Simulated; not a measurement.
## NaAcO2 (NaFeO2-type structure)

Computed with an electronic-structure code (plane waves, PAW, 600 eV cutoff): PBE, scalar-relativistic, no spin polarisation, 8×8×8 k-mesh, Gaussian smearing of 0.05 eV. The datasets are the program's generated set soft_2.

```yaml
crystal:
  lattice:
    - [1.90999, 1.10274, 5.69527]
    - [-1.90999, 1.10274, 5.69527]
    - [0.00000, -2.20547, 5.69527]
  atoms:
    - { symbol: Na, position: [0.50000, 0.50000, 0.50000] }
    - { symbol: Ac, position: [0.00000, 0.00000, 0.00000] }
    - { symbol: O, position: [0.26005, 0.26005, 0.26005] }
    - { symbol: O, position: [0.73995, 0.73995, 0.73995] }
```

This is a trial structure made by placing the elements on a prototype's sites, so it needn't be the stable form.

The cell above was scaled in volume, and shape and atoms were relaxed at each volume within its symmetry. Energies are counted from the cell above.

Cell and atoms are those of this level's equilibrium.

```json
{"V (Å³/atom)": "17.004", "ΔE (meV/atom)": "9.88", "P from the stress (GPa)": "3.21"}
{"V (Å³/atom)": "17.273", "ΔE (meV/atom)": "5.25", "P from the stress (GPa)": "2.31"}
{"V (Å³/atom)": "17.633", "ΔE (meV/atom)": "1.40", "P from the stress (GPa)": "1.16"}
{"V (Å³/atom)": "17.993", "ΔE (meV/atom)": "0.00", "P from the stress (GPa)": "0.11"}
{"V (Å³/atom)": "18.353", "ΔE (meV/atom)": "0.83", "P from the stress (GPa)": "-0.83"}
{"V (Å³/atom)": "18.713", "ΔE (meV/atom)": "3.69", "P from the stress (GPa)": "-1.70"}
{"V (Å³/atom)": "19.253", "ΔE (meV/atom)": "11.40", "P from the stress (GPa)": "-2.85"}
{"V (Å³/atom)": "19.793", "ΔE (meV/atom)": "22.72", "P from the stress (GPa)": "-3.85"}
```

Task: Do the energies and the pressures agree? Compare −ΔE/ΔV between neighbouring points (1 meV/Å³ = 0.1602 GPa) with the mean of their pressures.

Result: 
```tsv
interval (Å³/atom)	−ΔE/ΔV (GPa)	mean P (GPa)
17.00 to 17.27	2.7	2.8
17.27 to 17.63	1.7	1.7
17.63 to 17.99	0.6	0.6
17.99 to 18.35	-0.4	-0.4
18.35 to 18.71	-1.3	-1.3
18.71 to 19.25	-2.3	-2.3
19.25 to 19.79	-3.4	-3.3
```
They differ by 0.02 GPa at most.

Task: What do the two routes give for V0, B0 and B0′?

Result: A third-order Birch–Murnaghan fit of the energies: V0 = 18.03 Å³/atom, B0 = 49 GPa, B0′ = 3.7. A polynomial of P in ln V, with B = −dP/d ln V at P = 0: V0 = 18.04 Å³/atom, B0 = 49 GPa, B0′ = 3.5.

B0·V0 = 49.1 GPa × 18.03 Å³ = 5.53 eV/atom sets the scale: near the minimum ΔE ≈ ½ B0 V0 x², with x = V/V0 − 1, and a pressure of 0.5 GPa squeezes the volume by about 1 %. At the ends of the curve: x = −5.7 % predicts 9.0 meV/atom and the run gives 9.9; x = +9.8 % predicts 26.3 meV/atom and the run gives 22.7. Compression costs more and expansion less than the parabola says, since the crystal stiffens as it shrinks; B0′ measures that.

 Spin–orbit coupling, which matters for such heavy elements, is left out.

Wall times with 4 atoms in the input, where recorded: PBE fixed-volume relaxation (7 runs), 16 to 21 s each; PBE single point, 19 s. They ran on 2 threads (processor not recorded). This isn't a like-for-like benchmark. The program was a development build.
